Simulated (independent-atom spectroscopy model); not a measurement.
Simulated ion backscattering from a thin film (Rutherford cross sections with L'Ecuyer screening, mean atomic weights, no energy loss or resonances); ideal resolution, and atoms about as light as the ion give no peak. Conditions: 2 MeV ⁷Li ions, scattering angle 150°.

Task: Every element of the compound shows at least one peak. Which elements are present, and in what ratio?

| energy (keV) | relative intensity |
| --- | --- |
| 108 | 0.78 |
| 253 | 4.9 |
| 659 | 20.6 |
| 1440 | 100.0 |

In this model the signal per atom, relative to the largest, is 0.00783 for the peak at 108, 0.0245 for the peak at 253, 0.103 for the peak at 659, 1.00 for the peak at 1440.

Result: Mg₂BBrN₂. Assignments: 108 B, 253 N, 659 Mg, 1440 Br. Intensity over signal per atom gives B 0.78/0.00783 ≈ 100, N 4.9/0.0245 ≈ 200, Mg 20.6/0.103 ≈ 200, Br 100.0/1.00 ≈ 100, in the ratio 1 : 2 : 2 : 1.
